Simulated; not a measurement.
Ge4Ir in space group P3_121 (No. 152; Ge on 3a, Ge on 3a, Ge on 6c, Ir on 3b), PBEsol in a plane-wave PAW code, all energies at zero smearing, with the estimated change up to a 700 eV cutoff added, with one set of potentials and settings (totals compare only within such a set). Cell of 15 atoms (12 Ge, 3 Ir): -86442.376 eV.

| element | reference phase | E (eV/atom) |
|---|---|---|
| Ge | Fd-3m, 2 atoms in the cell | -4253.4978 |
| Ir | Fm-3m, 1 atoms in the cell | -11799.0386 |

Formation energy per atom, worked out: (-86442.376 − 12×(-4253.4978) − 3×(-11799.0386))/15 = -0.219 eV/atom (-21 kJ per mol of atoms), at 0 K, without zero-point energy or fitted corrections.

The first step of the workflow began from a Materials Project structure, measured or hypothetical; the Crystallography Open Database copy checked does not list it. Whether it is the stable phase at ambient conditions was not checked. The cell was relaxed with PBEsol under the symmetry of its start; its stability against distortions is not shown here. No spin polarisation was allowed. The references are the lowest solids computed at this level, not always the standard phases. Spin–orbit coupling is left out wherever it is not named.

Potentials: the later of the program's two PAW sets.
